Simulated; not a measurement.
One crystal and one scan (frozen-phonon scan) at two levels, r2SCAN (plane waves to 500 eV, PAW, scalar-relativistic) and PBE (plane waves to 420 eV, PAW, scalar-relativistic), each from its own relaxed cell and on its own mesh. The cell shown is that of r2SCAN.

TaC (rock salt)

```yaml
crystal:
  lattice:
    - [0.00000, 4.46231, 4.46231]
    - [2.23115, 2.23115, 4.46231]
    - [2.23115, 2.23115, 0.00000]
  atoms:
    - { symbol: C, position: [0.00000, 0.00000, 0.00000] }
    - { symbol: C, position: [0.50000, 0.00000, 0.00000] }
    - { symbol: Ta, position: [0.00000, 0.50000, 0.50000] }
    - { symbol: Ta, position: [0.50000, 0.50000, 0.50000] }
```

A phonon eigenvector at X = (0.5, 0.5, 0.0) is frozen into this cell: atom i moves by Q times the vector below, so Q is the largest atomic displacement, in Å. The cell is held. (q is in reciprocal vectors of the primitive cell; the cell shown is doubled to hold the pattern.)

```json
[
 {"atom": "C1", "x": "0.000", "y": "0.000", "z": "-1.000"},
 {"atom": "C2", "x": "0.000", "y": "0.000", "z": "1.000"},
 {"atom": "Ta3", "x": "0.000", "y": "0.000", "z": "0.016"},
 {"atom": "Ta4", "x": "0.000", "y": "0.000", "z": "-0.016"}
]
```

Spin-orbit coupling is left out, though Ta is heavy. TaC is run without spin polarisation. TaC was relaxed with its symmetry unable to fall. With partly filled bands, energies and forces of such displacements shift with the k mesh and the smearing. Percentages come from the unrounded values.

Results of r2SCAN:

| Property | Result |
|---|---|
| Lattice constant a (Å) | 4.462 |
| Harmonic wavenumber from the curvature (finite differences) (cm⁻¹ (negative: imaginary)) | 614 |
| Shape of the curve | a single well with its minimum at or next to zero displacement |

Problem. Estimate the PBE values.

Solution. 
```
quantity                                                                                    PBE     r2SCAN − PBE
----------------------------------------------------------------------------------------  -----  ---------------
Lattice constant a (Å)                                                                    4.476  -0.014 (-0.3 %)
Harmonic wavenumber from the curvature (finite differences) (cm⁻¹ (negative: imaginary))    609      +5 (+0.9 %)
```

r2SCAN gives the lower value for: lattice constant a. They agree on: harmonic wavenumber from the curvature (within 1.5 %). Both give the same shape of the curve: a single well with its minimum at or next to zero displacement. Neither level is exact: the differences show how much the result hangs on the functional.

(A displaced cell: forces are minus the slopes of the energy, force constants its curvatures, and phonons follow from these.)
